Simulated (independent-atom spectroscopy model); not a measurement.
# Simulated characterisation of Sr₃Fe₂Br₂O₅

Density 5.134 g/cm³ (from a cell in the Crystallography Open Database); formula mass 614 g/mol; mass fractions Sr 42.8 %, Fe 18.2 %, Br 26.0 %, O 13.0 %.

**Ion backscattering.** Simulated ion backscattering from a thin film (Rutherford cross sections with L'Ecuyer screening, mean atomic weights, no energy loss or resonances); ideal resolution, and atoms about as light as the ion give no peak.

Conditions: 1.5 MeV ⁴He ions, scattering angle 170°.

```csv
energy (keV),assignment,relative intensity,kinematic factor,cross section (b/sr)
544,O,6.6,0.3625,0.132
1128,Fe,31.1,0.7520,1.56
1229,Br,56.6,0.8195,2.83
1251,Sr,100.0,0.8340,3.33
```

**Neutron scattering length density.** Computed from tabulated neutron scattering lengths and cross sections; absorption goes as the wavelength, and magnetic scattering is left out.

Wavelength 1.798 Å.

```
Scattering length density                                : 4.15 × 10⁻⁶ Å⁻²
Critical q                                               : 0.0145 Å⁻¹
Absorption coefficient                                   : 0.115 cm⁻¹
Incoherent coefficient                                   : 0.00594 cm⁻¹
N × coherent cross section (no crystal structure)        : 0.371 cm⁻¹
1/e length, absorption and incoherent                    : 83.0 mm
X-ray scattering length density at Cu Kα (rₑNΣf₁, Henke) : 38.5 × 10⁻⁶ Å⁻²
```
